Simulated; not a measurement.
## How far is this CoW3 from the hull?

These are results of DFT PBE, scalar-relativistic, plane waves, PAW, not measurements. All cells share a 420 eV cutoff and Γ-centred k meshes spaced at most about 0.3 Å⁻¹ (about 0.25 or finer for metals, 2π included). Spin is collinear.

Energies over the elements count from the elements' standard structures at the same level, with no fitted energy shifts.

All energies are static (0 K, no zero-point motion). These runs have no spin–orbit coupling, which can matter for W. The magnetic state reached may not be the lowest.

The competitors are the elements and 2 reference phases of this chemical system (from databases or known types: Co3W, CoW), relaxed at the same level; some compounds that the Crystallography Open Database lists (Co7W6) aren't among them, so the margin is a lower bound.

The candidate was reached from: Co and W ordered on bcc sites.

```yaml
crystal:
  lattice:
    - [4.32304, 0.00000, 0.00000]
    - [0.00000, 4.32304, 0.00000]
    - [0.00000, 0.00000, 3.20527]
  atoms:
    - { symbol: Co, position: [0.00000, 0.00000, 0.00000] }
    - { symbol: W, position: [0.50000, 0.50000, 0.00000] }
    - { symbol: W, position: [0.50000, 0.00000, 0.50000] }
    - { symbol: W, position: [0.00000, 0.50000, 0.50000] }
```

The lowest competing mixture at this composition:

| phase | space group | source | share of atoms | ΔE_f (eV/atom) |
| --- | --- | --- | --- | --- |
| W | - | element | 0.6667 | 0.000 |
| Co3W | P6_3/mmc (No. 194) | COD | 0.3333 | -0.090 |

Q: What are the hull's energy here, the candidate's formation energy and its margin?

A: The hull lies at -0.030 eV/atom, the weighted sum of the last column. The candidate has 0.202 eV/atom, which is at least 0.23 eV/atom above it. The candidate matches no cell in the subsets of the Crystallography Open Database and the Materials Project at hand. The margin is far too high for a likely synthesis. It carries parallel moments up to 1.4 μB.
